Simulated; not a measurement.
Data:

TiSi₂:
```
TiSi2
1.0
    0.00000     2.97407     2.97407
    2.97407     0.00000     2.97407
    2.97407     2.97407     0.00000
Ti Si
1 2
Direct
  0.00000   0.00000   0.00000
  0.25000   0.25000   0.25000
  0.75000   0.75000   0.75000
```

This is the PBE-relaxed structure.

Q: All from the unnamed program at the PBE level (PAW), unless another level is named. Give the electronic character.

A: metallic (no gap).

Q: Predict the density of states at the Fermi level.

A: 1.4 states/eV per atom (mean over ±0.08 eV).

Q: Predict the formation energy from the elements (no fitted shifts).

A: 0.15 eV/atom.

Space group Fm-3m (fluorite). A made-up cell: these elements were put on the sites of a structure type; neither database checked (COD, Materials Project) lists it. It is not the phase usual at ambient conditions (space group No. 63, 70). Symmetry was held in the PBE relaxation; its stability against distortions is not shown here. The run is not spin-polarised. The references are the lowest solids computed at this level, not always the standard phases.

Potentials: the later of the program's two PAW sets.
